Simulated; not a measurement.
With r²SCAN in a plane-wave PAW code, Cs₃Bi in the cubic phase (Fm-3m; Cs on 8c, Cs on 4b, Bi on 4a) relaxes to a = 9.368 Å. Its formation energy from the elements is -0.49 eV/atom, with no fitted shifts.

The Kohn–Sham gap is 0.80 eV (indirect). The valence maximum lies at X and the conduction minimum at Γ. The screened hybrid HSE06 puts the gap at 0.79 eV. Gap from r²SCAN with spin–orbit coupling: 0.44 eV. The electron mass is 0.16 mₑ (isotropic).

The bulk modulus is 10.3 GPa. The relaxed-ion elastic constants in GPa are C11 = 12.3, C12 = 9.4, C44 = 9.9. The elastic constants imply a Debye temperature near 88.1 K. Without the LO–TO term the highest mode at Γ lies at 62 cm^-1. Bader charges are Cs +0.61 to +0.67, Bi -1.89 e.

The workflow started from a Materials Project entry (that database holds measured and hypothetical structures alike); the Crystallography Open Database copy checked does not list it. With Cs and Bi taken as one species the cell has the higher symmetry Im-3m, so it may be an ordered model of a mixed-site phase. Its standing as an ambient phase is unchecked. Symmetry was held in the r²SCAN relaxation; of distortions, only those at the zone centre were tested. The references are the lowest solids computed at this level, not always the standard phases. Scalar-relativistic: spin–orbit coupling is off unless named, which matters more the heavier the elements.

Potentials: the later of the program's two PAW sets.
